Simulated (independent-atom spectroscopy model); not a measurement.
Simulated: angle-resolved photoelectron peak ratio of a uniform film on a substrate, with effective attenuation lengths from TPP-2M inelastic mean free paths (nominal band gaps) corrected for elastic scattering by the single-scattering albedo, Dirac-Hartree-Slater cross sections, magic-angle geometry in the dipole approximation. Angles are from the surface normal. Film Si (2.18 g/cm³) on SrTiO₃ (5.12 g/cm³), photon energy 1486.7 eV, peaks Si 2s (film) and O 1s (substrate).

Attenuation lengths: 2.80 nm for the film peak in the film, 2.10 nm for the substrate peak in the film and 1.58 nm in the substrate.

Question: The model is R = R∞·[1 − exp(−d/(L_f cos θ))]/exp(−d/(L_s cos θ)), with L_f and L_s the lengths of the film and substrate peaks in the film, and R∞ = 0.5391 the ratio of the two bulk signals. How thick is the film?

```
emission angle (°)  film/substrate ratio
                 0                  9.14
                10                  9.60
                20                  11.2
                30                  14.9
                40                  23.8
                45                  33.2
                50                  51.0
                55                  89.7
```

Answer: d = 6.2 nm. At normal emission 1 − exp(−d/L_f) = 0.891 and exp(−d/L_s) = 0.0525, which gives R ≈ 9.14.
